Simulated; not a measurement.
# PaGa in the CsCl-type structure

Method: PBE+U (U_eff = 3 eV on Pa 5f), scalar-relativistic; collinear spin; PAW, 420 eV, 8×8×8 k-mesh, Gaussian smearing of 0.05 eV; PAW files: the program's generated set soft_2.

```
Pa Ga
1.0
     3.63783    0.00000    0.00000
     0.00000    3.63783    0.00000
     0.00000    0.00000    3.63783
Pa Ga
1 1
Direct
  0.00000 0.00000 0.00000
  0.50000 0.50000 0.50000
```

The structure was built from a prototype; whether the compound forms in it isn't claimed.

Magnetic state: ferromagnetic, site spin moments Pa 1.17; Ga 0.09 μB.

The cell has space group Pm-3m (read at 0.01 Å). In it the stress is 0.00, 0.00, 0.00, 0.00, 0.00, 0.00 GPa and the largest force component 0.000 eV/Å. Each change below starts from this cell, without further relaxation. Stress is in GPa, positive in compression, in the order xx, yy, zz, yz, xz, xy; energies are counted from the cell above and are free energies with the smearing's entropy, which match forces and stress in a metal.

Problem. One atom was moved along a Cartesian axis, and these forces appeared. Which atom, and about how far?
| atom | Fx (eV/Å) | Fy | Fz |
| --- | --- | --- | --- |
| Pa1 | 0.000 | 0.000 | -0.074 |
| Ga2 | 0.000 | 0.000 | 0.074 |

Solution. Atom 1 (Pa) is moved by 0.02 Å along z; the energy changes by 0.7 meV per cell. Moving the other atom the opposite way is the same thing.

Problem. What stress follows from an engineering strain of -2 % in yy, atoms carried along?

Solution. 1.93, 1.24, 1.93, 0.00, 0.00, 0.00 GPa; the energy changes by 3.7 meV per cell. Spin moments: Pa 1.13; Ga 0.09 μB.
The stress across the strain changes more than along it (C12 over C11 with clamped atoms), which a stable cubic crystal can't show: the cell is unstable or the mesh too coarse.
The change of the stress over the strain gives a clamped-atom stiffness of about 62 GPa for this component, a secant value that lies under the elastic constant in tension and over it in compression, by several per cent for each per cent of strain.
In a harmonic crystal the energy would rise by V(½Cε² − σ₀ε), with σ₀ the stress of the unstrained cell, = 3.7 meV, which matches.

Problem. All atoms and the cell are disturbed at random:
```xyz
2
Lattice="3.6540 0.0052 -0.0407 0.0052 3.6976 -0.0191 -0.0407 -0.0191 3.5939" Properties=species:S:1:pos:R:3 pbc="T T T"
Pa    0.0288   -0.0115    0.1562
Ga    1.7805    1.8534    1.6109
```
Give the energy change, the stress and the forces.

Solution. 170.3 meV per cell; stress 2.39, 3.93, -1.77, -0.23, 0.58, -0.05 GPa. Spin moments: Pa 0.93 μB.
```
atom  Fx (eV/Å)      Fy      Fz
 Pa1     -0.334   0.069  -1.029
 Ga2      0.334  -0.069   1.029
```

Open d and f shells can converge to several self-consistent states; this is the one that the run reached. Scalar-relativistic only: spin–orbit splittings of the heavy atoms' levels are missing. Site moments are of spin, integrated over atomic spheres. Outside insulating oxides and halides a U of this size tends to overlocalise the f electrons and swell the cell by several per cent or more; the magnetism that it makes in a metal isn't a prediction either. The moments were started parallel, and the real magnetic order may be another.

Cost: 4 timed runs behind this (inputs of 2 atoms) took 11 s to 2.3 min of wall time each, on 2 threads (processor not recorded). The program was a development build.
